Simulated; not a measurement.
Sc₂CO:
```
Sc2CO
1.0
    1.61743     0.93382     5.28209
   -1.61743     0.93382     5.28209
    0.00000    -1.86765     5.28209
Sc C O
2 1 1
Direct
  0.24641   0.24641   0.24641
  0.75359   0.75359   0.75359
  0.50000   0.50000   0.50000
  0.00000   0.00000   0.00000
```

Relaxed with r²SCAN. Special points in fractions of this cell's reciprocal vectors: Γ (0.000, 0.000, 0.000); T (0.500, 0.500, 0.500); H2 (0.812, 0.188, 0.500); H0 (0.500, -0.188, 0.188); L (0.500, 0.000, 0.000); S0 (0.344, -0.344, 0.000); S2 (0.656, 0.000, 0.344); F (0.500, 0.000, 0.500).

### Question
List the band energies nearest the Fermi level at these points for the unnamed program at the r²SCAN level (PAW).

### Answer
In eV from the Fermi level; about four levels below and three above (degenerate sets whole), none deeper than 8.9 eV; points with the same levels are listed once.

```json
[
 {"k": "Γ", "below": "-5.98 -4.44 -4.44 -0.94", "above": "0.02 0.02 2.38 2.38"},
 {"k": "T", "below": "-4.30 -4.30 -2.69 -0.65 -0.65", "above": "2.75 2.96 3.14 3.14"},
 {"k": "H2", "below": "-4.85 -2.21 -2.05 -1.35", "above": "2.58 3.12 4.21"},
 {"k": "L", "below": "-4.57 -2.99 -1.70 -0.76", "above": "1.60 2.91 4.57"},
 {"k": "S0", "below": "-4.84 -2.14 -2.13 -1.37", "above": "2.62 3.52 3.73"},
 {"k": "F", "below": "-2.34 -1.06 -0.52 -0.02", "above": "4.59 4.60 4.64"}
]
```

Space group R-3m. The first step of the workflow began from a Materials Project structure, measured or hypothetical; the Crystallography Open Database copy checked does not list it. Its standing as an ambient phase is unchecked. The r²SCAN relaxation kept the symmetry of its start; whether a distortion lowers the energy is not shown. No spin polarisation was allowed. A small band overlap can be real or an error of a semilocal functional. The Fermi level of a semimetal is unsure by some 0.05 eV on such meshes.

Potentials: the later of the program's two PAW sets.
